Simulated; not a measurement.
## ThSb: frozen-core PAW against all-electron methods

```yaml
crystal:
  lattice:
    - [0.00000, 3.18918, 3.18918]
    - [3.18918, 0.00000, 3.18918]
    - [3.18918, 3.18918, 0.00000]
  atoms:
    - { symbol: Th, position: [0.50000, 0.50000, 0.50000] }
    - { symbol: Sb, position: [0.00000, 0.00000, 0.00000] }
```

Atom numbers follow the list: Th1, Sb2.

The conventional cell has a = 6.378 Å, b = 6.378 Å, c = 6.378 Å, α = 90.00°, β = 90.00°, γ = 90.00°. Around Th (atom 1) lie 6 Sb at 3.19 Å. Around Sb (atom 2) lie 6 Th at 3.19 Å.

Structure from Materials Project entry mp-1751 (possibly hypothetical), not relaxed further.

Methods: DFT, LDA, PAW with the program's default frozen-core files, fully relativistic files with spin-orbit coupling; DFT, LDA, all-electron LAPW, Dirac equation with spin-orbit coupling.

For PAW: a Γ-centred 10×10×10 k mesh, Fermi–Dirac smearing of 0.03 eV, cutoff 420 eV, no spin polarisation; the PAW files were made with PBE, and the program remakes their frozen cores for this functional. LAPW targets a basis error of 1 meV/atom. The runs share mesh, smearing and spin set-up. Plane-wave (PAW) pressures include the program's estimate of the Pulay term.

Stress and pressure are positive in compression.

Levels count from the Fermi level.

PAW results:

```csv
quantity,PAW
pressure (GPa),-4.69
highest filled level at X (eV),-1.115
lowest empty level at X (eV),1.165
highest filled level at U (eV),-0.422
lowest empty level at U (eV),1.064
highest filled level at W (eV),-2.283
lowest empty level at W (eV),0.459
```

Q: What does LAPW (all electrons) give for the same quantities?

A: 
| quantity | LAPW |
| --- | --- |
| pressure (GPa) | -4.64 |
| highest filled level at X (eV) | -1.114 |
| lowest empty level at X (eV) | 1.174 |
| highest filled level at U (eV) | -0.423 |
| lowest empty level at U (eV) | 1.072 |
| highest filled level at W (eV) | -2.283 |
| lowest empty level at W (eV) | 0.462 |

Cost: of two timed runs behind this (inputs of 2 atoms), the shorter took 39 s of wall time and the longer 2.1 min, on one thread (processor not recorded). The program was a development build.
